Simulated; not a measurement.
This input for RaSe, relaxed from a wurtzite start to space group P6_3/mmc (read at 0.02 Å) was spoiled on purpose:

```yaml
crystal:
  lattice:
    - [5.757858403005, 0.0, 0.0]
    - [-2.878929201502, 4.986451648396, 0.0]
    - [0.0, 0.0, 6.8066441962]
  atoms:
    - { symbol: Ra, position: [0.6666666666667, 0.3333333333333, 0.06222698] }
    - { symbol: Ra, position: [0.3333333333333, 0.6666666666667, 0.56222698] }
    - { symbol: Se, position: [0.6666666666667, 0.3333333333333, 0.56297302] }
    - { symbol: Se, position: [0.3333333333333, 0.6666666666667, 0.06297302] }
basis:
  ecutwfc: 600
  ecutrho_ratio: 1
kpoints:
  mp_grid: { grid: [6, 6, 4] }
hamiltonian:
  xc: pbe
scf:
  occupations: { method: gaussian, width: 0.05 }
  max_iter: 60
output:
  forces: true
  stress: true
```

Launched as:
```sh
dft run input.yaml --threads 2 --pin off --max-ram 3072MiB --backend cpu --events-out ev --progress --plain --runs-dir out
```

Q: What is wrong with it?

A: A density cutoff of only 1 times the waves' cutoff, where the density, a product of two waves, needs 4 times. Against the sound input: basis.ecutrho_ratio: 5 → 1 (the cap on iterations is only a precaution).

What the program printed:

```
Warning: basis.ecutrho_ratio = 1 (ecutrho = 600 eV) is below the records' recommended 2700 eV
```

SCF trace (energy estimate counted from the last row):
```tsv
iteration	ΔE (eV)	density residual (eV)
1	-5.221	1.33e1
2	-0.566	1.43e0
3	0.113	2.36e-1
4	0.096	1.87e-2
5	0.015	1.58e-3
6	2.7e-04	8.10e-5
7	1.1e-05	5.64e-6
8	0.000	5.09e-8
```

```
SCF 1 converged in 8 iterations: F = -41668.315442 eV  dr2 = 5.09e-8
SCF converged after 8 iterations
Free energy (F): -41668.315442 eV
E sigma→0 (E₀):  -41668.315442 eV
Fermi energy:    6.236118 eV
--- Forces (eV/Å), atoms counted from 1 ---
  atom   1  Ra     0.00000000     0.00000000     0.00892952
  atom   2  Ra     0.00000000     0.00000000     0.00892952
  atom   3  Se     0.00000000     0.00000000    -0.00894749
  atom   4  Se     0.00000000     0.00000000    -0.00894749
--- Stress (GPa, compression-positive) ---
       -1.426662       0.000000       0.000000
        0.000000      -1.426662       0.000000
        0.000000       0.000000      -1.404186
  P = ⅓ Tr σ = -1.4192 GPa (-14.192 kbar)
settings of this run that can trade accuracy for cost: basis.ecutrho_ratio < 4. Do not mix this run's numbers with those of runs without the same settings; the input reference describes each key
```

The run converged all the same; its warnings (cutoff below recommended) point to the fault. Its energy lies -1618 meV/atom from the sound one. It ran for 15 s on 2 threads of Arm Neoverse V2 (shared host), peak memory 0.53 GiB. The run before the change (PBE, 600 eV, 6×6×4 mesh) gave:

| run | P (GPa) | gap on the mesh (eV) | cell moment (μB) | largest force component (eV/Å) |
| --- | --- | --- | --- | --- |
| sound | 0.0 | 2.06 | – | 0.009 |
| spoiled | -1.4 | 2.00 | – | 0.009 |

This is a trial structure: the heavier alkaline earths' oxides and chalcogenides take the rock-salt structure.

Of that run: Semilocal functionals underestimate band gaps, commonly by a third or more.
